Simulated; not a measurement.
The cell whose phonons are given is a generated cell of Pt: the first start was made by placing the elements on the sites of a structure type, and the end was not matched to a known phase here, so it may be hypothetical. Known forms of Pt include space group No. 225.

Phonons of a relaxed structure of Pt by density-functional perturbation theory (low response-accuracy setting, no LO–TO term) at Γ and zone-boundary points with q components 0 or ½ of the primitive reciprocal vectors. These are PBEsol (plane waves to 420 eV, PAW, scalar-relativistic) values and carry that method's errors. Γ-centred k-mesh 16×16×16, Fermi–Dirac smearing 0.05 eV. The values are rounded to 5 cm⁻¹; in metals and narrow-gap cells they move by 10 % and more with mesh and smearing.

```yaml
crystal:
  lattice:
    - [-1.56074, 1.56074, 1.56074]
    - [1.56074, -1.56074, 1.56074]
    - [1.56074, 1.56074, -1.56074]
  atoms:
    - { symbol: Pt, position: [0.00000, 0.00000, 0.00000] }
```

Space group Im-3m (No. 229), bcc (W type).

```json
[
 {"q": "Γ", "wavenumbers (cm⁻¹; i marks imaginary)": "0 (×3)"},
 {"q": "N (½, 0, 0)", "wavenumbers (cm⁻¹; i marks imaginary)": "50i, 115, 180"},
 {"q": "H (½, ½, ½)", "wavenumbers (cm⁻¹; i marks imaginary)": "135 (×3)"}
]
```

It is dynamically unstable: imaginary modes at N (½, 0, 0) (50i cm⁻¹).

Following the mode at N (½, 0, 0): The pattern moves Pt by 1.00 (largest amplitude of each element, relative to the largest of all) and lowers the symmetry to Cmcm (No. 63) in a cell of 2 atoms. On relaxation it does not go back: it reaches I4/mmm (No. 139), AFLOW prototype A_tI2_139_a (A_a), 0.10 eV/atom below the parent; volume -0.1 %.

Space group I4/mmm (No. 139); a = b = 3.3526 Å, c = 2.7045 Å, α = β = γ = 90.00°

```json
[
 {"atom": "Pt", "site": "2a", "symmetry": "4/mmm", "x": "0.0000", "y": "0.0000", "z": "0.0000"}
]
```
(The calculation used a cell of 1 atom; values per cell refer to that cell.)

No spin polarisation in the result.
